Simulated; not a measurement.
RbI:
```xyz
2
Lattice="0.0000 3.7441 3.7441 3.7441 0.0000 3.7441 3.7441 3.7441 0.0000" Properties=species:S:1:pos:R:3 pbc="T T T"
Rb     0.0000     0.0000     0.0000
I      3.7441     3.7441     3.7441
```

Cartesian axes are those of the cell as given.

Q: Give the high-frequency dielectric tensor and the Born effective charge tensors of the independent atoms from DFPT, PBE in a plane-wave PAW code.

A: 
ε∞:
```
2.71  0.00  0.00
0.00  2.71  0.00
0.00  0.00  2.71
```
Z* of atom 1 (Rb), rows: field, columns: displacement, in e:
```
1.17  0.00  0.00
0.00  1.17  0.00
0.00  0.00  1.17
```
Z* of atom 2 (I), rows: field, columns: displacement, in e:
```
-1.17   0.00   0.00
 0.00  -1.17   0.00
 0.00   0.00  -1.17
```

Static charges for comparison (Bader): Rb1 +0.82, I2 -0.82 e. Born charges measure polarisation by displacement and can exceed these by far.

Space group Fm-3m (rock salt). The PBE relaxation kept the symmetry of its start; phonons on a q-mesh show no instability. Spin–orbit coupling is left out wherever it is not named.

Potentials: the later of the program's two PAW sets.
